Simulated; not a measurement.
Input file for the program:

Input:
```yaml
crystal:
  lattice:
    - [8.6351363565, 0.0, 0.0]
    - [0.0, 3.7710401255, 0.0]
    - [0.0, 0.0, 6.0063401571]
  atoms:
    - { symbol: Ge, position: [0.5134830783, 0.25, 0.7597951507] }
    - { symbol: Ge, position: [0.0134830783, 0.25, 0.7402048493] }
    - { symbol: Ge, position: [0.4865169217, 0.75, 0.2402048493] }
    - { symbol: Ge, position: [0.9865169217, 0.75, 0.2597951507] }
    - { symbol: Se, position: [0.8270098516, 0.25, 0.0857304814] }
    - { symbol: Se, position: [0.3270098516, 0.25, 0.4142695186] }
    - { symbol: Se, position: [0.1729901484, 0.75, 0.9142695186] }
    - { symbol: Se, position: [0.6729901484, 0.75, 0.5857304814] }
kpoints:
  mp_grid: { grid: [3, 6, 4] }
hamiltonian:
  xc: r2scan
  pseudopotentials: { kind: paw }
scf:
  occupations: { method: fixed }
output:
  optics: { e_range: [0.0, 15.0], de: 0.05, sigma: 0.1, bands: { spectra_wanted_up_to: 12 eV } }
```

Output (shortened):

```
output.optics: the spectra are integrated over the Brillouin zone by k·p interpolation around the k-points, where levels, occupations, output.optics.sigma and …
Pseudopotentials: kind: paw
Pseudopotential: Ge, paw, valence charge 14
Pseudopotential: Se, paw, valence charge 16
Functional definition: r2SCAN
Crystal: 8 atoms, lattice volume = 195.587 Å³
Basis set: ecut = 500 eV, 4919 PW (Γ), exchange–correlation on 256×120×180 points (64 copies of the dense FFT grid, shifted against one another)
Bands: 72, of which v1, the nominal top of the filled ones, is band 60 counted from 1 (59 counted from 0)
Symmetry: 8 space group operations
Space group: Pnma (ITA 62), of the structure as read, at distance tolerance 5.8e-5 Å
k-points: 24 of 72
PAW frozen core: Ge, regenerated for the run's functional
PAW frozen core: Se, regenerated for the run's functional
Initial wavefunctions: pseudopotential atomic-orbital guess
Eigensolver: davidson
Functional: x = r2scan, c = r2scan; τ floored in thin density (d = 2e-4 eV/Å³)
SCF iter   1: F=—  HF=-39125.450907 eV  |F-HF|=—  |Δ(HF+E_count)|=         —  Δρ=5.76e-3  dr2=6.41e-2  dr2_τ=1.49e-2  ethr=1.77e-3  ⟨swp⟩=4.6  Hψ=5224  notcnv=0  defer=228
all-band conjugate gradients solve this SCF's bands
preconditioner: auto → Resta (q_TF=auto, 2.515 Å⁻¹)
SCF iter   2: F=—  HF=-39125.480320 eV  |F-HF|=—  |Δ(HF+E_count)|=   2.94e-2  Δρ=2.66e-3  dr2=1.72e-2  dr2_τ=2.85e-4  ethr=5.34e-5  ⟨swp⟩=3.0  Hψ=3480  notcnv=0  defer=240
SCF iter   3: F=—  HF=-39125.480844 eV  |F-HF|=—  |Δ(HF+E_count)|=   5.23e-4  Δρ=1.18e-3  dr2=2.65e-3  dr2_τ=4.07e-5  ethr=1.43e-5  ⟨swp⟩=2.0  Hψ=1999  notcnv=0  defer=240
SCF iter   4: F=—  HF=-39125.481401 eV  |F-HF|=—  |Δ(HF+E_count)|=   5.57e-4  Δρ=3.06e-4  dr2=1.62e-4  dr2_τ=4.40e-6  ethr=2.21e-6  ⟨swp⟩=2.0  Hψ=2614  notcnv=0  defer=240
SCF iter   5: F=—  HF=-39125.481483 eV  |F-HF|=—  |Δ(HF+E_count)|=   8.17e-5  Δρ=9.68e-5  dr2=2.13e-5  dr2_τ=6.83e-7  ethr=1.35e-7  ⟨swp⟩=2.0  Hψ=3046  notcnv=0  defer=122
SCF iter   6: F=—  HF=-39125.481483 eV  |F-HF|=—  |Δ(HF+E_count)|=   6.08e-9  Δρ=3.08e-5  dr2=2.07e-6  dr2_τ=2.58e-8  ethr=1.78e-8  ⟨swp⟩=2.0  Hψ=3046  notcnv=0  defer=122
SCF iter   7: F=—  HF=-39125.481545 eV  |F-HF|=—  |Δ(HF+E_count)|=   6.21e-5  Δρ=8.33e-6  dr2=1.42e-7  dr2_τ=1.87e-9  ethr=1.73e-9  ⟨swp⟩=2.0  Hψ=2086  notcnv=0  defer=122
SCF iter   8: F=—  HF=-39125.481545 eV  |F-HF|=—  |Δ(HF+E_count)|=   4.71e-8  Δρ=1.71e-6  dr2=6.93e-9  dr2_τ=3.22e-10  ethr=1.18e-10  ⟨swp⟩=2.0  Hψ=2086  notcnv=0  defer=122
SCF iter  11: F=-39125.481545 eV  HF=-39125.481545 eV  |F-HF|=7.28e-12  |Δ(HF+E_count)|=  1.46e-11  Δρ=1.90e-8  dr2=5.50e-13  dr2_τ=1.76e-14  ethr=1.00e-12  ⟨swp⟩=8.6  Hψ=5680  notcnv=0
SCF 1 converged in 11 iterations: F = -39125.481545 eV  dr2 = 5.50e-13
NSCF: frozen V_eff on 24 k-points
Optics k sum: 0 of 24 k-points
Optics k sum: 2 of 24 k-points
Optics k sum: 3 of 24 k-points
Optics k sum: 4 of 24 k-points
Optics k sum: 5 of 24 k-points
Optics k sum: 6 of 24 k-points
Optics k sum: 8 of 24 k-points
Optics k sum: 9 of 24 k-points
Optics k sum: 10 of 24 k-points
Optics k sum: 11 of 24 k-points
Optics k sum: 12 of 24 k-points
Optics k sum: 14 of 24 k-points
Optics k sum: 15 of 24 k-points
Optics k sum: 16 of 24 k-points
Optics k sum: 17 of 24 k-points
Optics k sum: 18 of 24 k-points
Optics k sum: 20 of 24 k-points
Optics k sum: 21 of 24 k-points
Optics k sum: 22 of 24 k-points
Optics k sum: 23 of 24 k-points
Optics k sum: 24 of 24 k-points
Optics k sum: 0 of 24 k-points
Optics k sum: 2 of 24 k-points
Optics k sum: 3 of 24 k-points
Optics k sum: 4 of 24 k-points
Optics k sum: 5 of 24 k-points
Optics k sum: 6 of 24 k-points
Optics k sum: 8 of 24 k-points
Optics k sum: 9 of 24 k-points
Optics k sum: 10 of 24 k-points
Optics k sum: 11 of 24 k-points
Optics k sum: 12 of 24 k-points
Optics k sum: 14 of 24 k-points
Optics k sum: 15 of 24 k-points
Optics k sum: 16 of 24 k-points
Optics k sum: 17 of 24 k-points
Optics k sum: 18 of 24 k-points
Optics k sum: 20 of 24 k-points
Optics k sum: 21 of 24 k-points
Optics k sum: 22 of 24 k-points
Optics k sum: 23 of 24 k-points
Optics k sum: 24 of 24 k-points
NSCF: frozen V_eff on 1 k-points
NSCF: frozen V_eff on 1 k-points
NSCF: frozen V_eff on 1 k-points
NSCF: frozen V_eff on 1 k-points
output.optics: what the bands over the 114 summed would add to eps1, eps2 and the energy-loss function is held between a lower and an upper bound (6 Lanczos …
SCF converged after 11 iterations
Free energy (F): -39125.481545 eV
Harris-Foulkes:  -39125.481545 eV  (|F-HF|=7.28e-12)
Internal energy: -39125.481545 eV  (E = F + TS)
E sigma→0 (E₀):  -39125.481545 eV
Fermi energy:    8.008314 eV
--- Per-component energies (eV) ---
  E_band       = -2264.493886
  E_kinetic    = 909.624416
  E_local      = -19546.190442  (includes V_loc(G=0)·N_el)
  E_nonlocal   = -719.037853
  E_hartree    = 9091.776704
  E_xc         = -666.967885
  E_vxc        = -690.809338  (∫ρ·V_xc dr)
  E_paw        = -15816.615107  (= ΣΔE_a)
  E_vpaw       = -437.789806  (= ΣTr[D̂ρ^β])
  E_aug_tail   = -0.000767  (compensation charges beyond the density's cutoff)
  E_vtau       = 36.156566  (kinetic-family band-sum trace: ∫τ·v_τ [+ j·A + Jᵃ·Aᵃ] dr)
  E_ewald      = -12366.668468
  E_core_change = -11.402144  (= ΣΔE_core)
  E_smearing   =  0.000000  (= −TS)
  E_closure    =  0.000000  (closes the sum)
  Σ components = -39125.481545   (vs F -39125.481545, Δ=0.00e0)
  [band-id]    e_kinetic+e_local+e_nonlocal+2·e_hartree+e_vxc+e_vpaw+e_augmentation_tail+e_vtau = -2264.493816   (vs E_band -2264.493886, Δ=6.95e-5)
--- Band table (eV; the first three rows and the last of 24) ---
  k-point 0: bands = ["-40.7577", "-40.7575", "-40.7575", "-40.7573", "-40.7564", "-40.7563", "-40.7563", "-40.7562", "-40.7431", "-40.7427", "-40.7427", "-40.7423", "-40.7309", "-40.7308", "-40.7307", "-40.7306", "-40.7281", "-40.7280", "-40.7278", "-40.7277", "-17.6323", "-17.6306", "-17.6219", "-17.6206", "-17.6147", "-17.6139", "-17.6125", "-17.6121", "-17.5874", "-17.5872", "-17.5871", "-17.5859", "-17.5832", "-17.5813", "-17.5658", "-17.5658", "-17.5612", "-17.5605", "-17.5583", "-17.5581", "-7.3582", "-6.6594", "-6.0818", "-5.4398", "-0.5668", "-0.4519", "0.0327", "1.1340", "2.5828", "2.8659", "4.4317", "5.0647", "5.1610", "5.6131", "5.7281", "5.8048", "6.2171", "6.2753", "6.8334", "8.0083", "9.6090", "9.9860", "10.0639", "10.8716", "11.1474", "11.3560", "11.3999", "11.4844", "11.7634", "11.7892", "12.5388", "12.6776"]
  k-point 1: bands = ["-40.7577", "-40.7576", "-40.7574", "-40.7573", "-40.7564", "-40.7563", "-40.7563", "-40.7562", "-40.7430", "-40.7428", "-40.7426", "-40.7424", "-40.7308", "-40.7308", "-40.7307", "-40.7306", "-40.7281", "-40.7280", "-40.7278", "-40.7277", "-17.6311", "-17.6297", "-17.6224", "-17.6213", "-17.6143", "-17.6136", "-17.6127", "-17.6122", "-17.5866", "-17.5852", "-17.5845", "-17.5843", "-17.5836", "-17.5818", "-17.5690", "-17.5689", "-17.5611", "-17.5605", "-17.5590", "-17.5587", "-7.2474", "-6.7428", "-6.0029", "-5.5599", "-1.2075", "-0.6087", "0.5260", "1.2901", "2.7872", "3.7759", "4.5597", "4.6897", "5.0985", "5.2293", "5.8489", "6.1531", "6.1560", "6.3764", "7.3589", "7.3778", "8.8750", "9.4602", "10.0267", "10.3188", "10.6525", "10.9751", "11.0295", "11.0425", "12.5074", "12.7275", "12.8928", "13.3776"]
  k-point 2: bands = ["-40.7576", "-40.7576", "-40.7574", "-40.7574", "-40.7564", "-40.7564", "-40.7562", "-40.7562", "-40.7429", "-40.7429", "-40.7425", "-40.7425", "-40.7308", "-40.7308", "-40.7307", "-40.7307", "-40.7280", "-40.7280", "-40.7277", "-40.7277", "-17.6291", "-17.6291", "-17.6227", "-17.6227", "-17.6134", "-17.6134", "-17.6128", "-17.6128", "-17.5851", "-17.5851", "-17.5833", "-17.5833", "-17.5788", "-17.5788", "-17.5747", "-17.5747", "-17.5605", "-17.5605", "-17.5597", "-17.5597", "-6.9826", "-6.9826", "-5.8003", "-5.8003", "-1.2333", "-1.2333", "1.2043", "1.2043", "3.4747", "3.4747", "4.8596", "4.8596", "5.5462", "5.5462", "5.9657", "5.9657", "6.3086", "6.3086", "6.7346", "6.7346", "8.8644", "8.8644", "9.7773", "9.7773", "10.5160", "10.5160", "10.9833", "10.9833", "13.0506", "13.0506", "13.5161", "13.5161"]
  k-point 23: bands = ["-40.7577", "-40.7577", "-40.7577", "-40.7577", "-40.7555", "-40.7555", "-40.7555", "-40.7555", "-40.7429", "-40.7429", "-40.7429", "-40.7429", "-40.7307", "-40.7307", "-40.7307", "-40.7307", "-40.7279", "-40.7279", "-40.7279", "-40.7279", "-17.6219", "-17.6219", "-17.6209", "-17.6209", "-17.6149", "-17.6149", "-17.6144", "-17.6144", "-17.5936", "-17.5936", "-17.5932", "-17.5932", "-17.5752", "-17.5752", "-17.5747", "-17.5747", "-17.5540", "-17.5540", "-17.5539", "-17.5539", "-5.6771", "-5.6771", "-5.6585", "-5.6585", "-0.8919", "-0.8919", "-0.7701", "-0.7701", "3.1056", "3.1056", "3.3079", "3.3079", "4.5951", "4.5951", "4.6447", "4.6447", "6.1871", "6.1871", "6.3741", "6.3741", "9.8071", "9.8071", "10.6127", "10.6127", "11.2004", "11.2004", "11.7423", "11.7423", "11.9420", "11.9420", "12.5147", "12.5147"]
  band table: 72 of 72 bands, residual norms ≤ 1.0e-3 eV
```

Cost: around 8 core-minutes (rough) on shared cores.

The cell was relaxed with r²SCAN under the symmetry of its start. The volume moved by 50 % from the start of the relaxation. Spin–orbit coupling is left out wherever it is not named.

Potentials: the later of the program's two PAW sets.

The program is a plane-wave DFT code.
